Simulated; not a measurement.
TiPbO3 (cubic perovskite): values from a third-order Birch-Murnaghan fit to a volume scan beside measured ones. Computed values: PBE (plane waves to 420 eV, PAW, scalar-relativistic). Spin-orbit coupling is left out, though Pb is heavy. The PAW data are the program's earlier set. This is a high-temperature form of TiPbO3. TiPbO3 is run without spin polarisation. TiPbO3 was relaxed with its symmetry unable to fall.

| quantity | reference | kind |
|---|---|---|
| Lattice constant a (Å) | 3.93 | measured at or taken to low temperature |

References as given in: D. I. Bilc, R. Orlando, R. Shaltaf et al., Physical Review B (2008), arXiv:0805.0753.

### Question
What does PBE give, and how far is that from the reference?

### Answer
```tsv
quantity	PBE	difference
Lattice constant a (Å)	3.967	+0.9 %
```

PBE overestimates the lattice constant a by 0.9 %.

(A scan under strain: stresses follow from slopes of the energy per volume, elastic moduli from its curvatures.)
